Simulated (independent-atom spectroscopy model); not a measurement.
Calculated for a thin film: kinematic factor at the mean atomic weight, Rutherford cross section in the laboratory frame with L'Ecuyer screening, area = atoms × cross section. Energy loss, isotope splitting and nuclear resonances are left out, resolution is ideal, and atoms about as light as the ion give no peak. Conditions: 2 MeV ⁴He ions, scattering angle 170°.

Task: Which composition gives this spectrum?

```tsv
energy (keV)	relative intensity
1741	100.0
1854	94.9
```

In this model the signal per atom, relative to the largest, is 0.351 for the peak at 1741, 1.00 for the peak at 1854.

A. In₃Bi
B. InBi₃
C. In₂Bi
D. In₅Bi₃

Result: A. Assignments: 1741 In, 1854 Bi. Intensity over signal per atom gives In 100.0/0.351 ≈ 280, Bi 94.9/1.00 ≈ 95, in the ratio 3 : 1.
